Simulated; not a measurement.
**Al7C: balancing the decomposition**

All numbers below come from an electronic-structure code, DFT PBE, scalar-relativistic, plane waves, PAW. All cells share a 420 eV cutoff and Γ-centred k meshes spaced at most about 0.3 Å⁻¹ (about 0.25 or finer for metals, 2π included). No spin polarisation.

Energies over the elements count from the elements' standard structures at the same level, with no fitted energy shifts.

These are static total energies at zero pressure. The reference form of C is held partly by dispersion forces, which this level lacks.

A trial structure of Al7C (reached from: Si7Ge type (P-43m); relaxed: space group P-43m (No. 215), a = 5.624 Å) has a formation energy of 0.480 eV/atom. At its composition the lowest mixture among the elements and 1 reference phase computed alike (others may be missing) consists of these:

```csv
phase,source,ΔE_f (eV/atom)
Al (solid),element,0.000
Al4C3 (R-3m),COD,-0.089
```

**Question.** Write the balanced decomposition and find its energy per atom, per formula unit and per mole of formula units.

**Answer.** Balancing Al and C gives 3 Al7C → 17 Al + Al4C3. The left side holds 24 atoms, and the products take 17/24 (Al) and 7/24 (Al4C3) of them. The mixture therefore lies at 17/24 × (0.000) + 7/24 × (-0.089) = -0.026 eV/atom. The reaction energy is -0.026 − (0.480) = -0.506 eV/atom. Times 8 atoms that is -4.048 eV per Al7C, and times 96.485 it is -391 kJ per mole of Al7C. Decomposition is downhill, so the trial structure is unstable against this mixture.
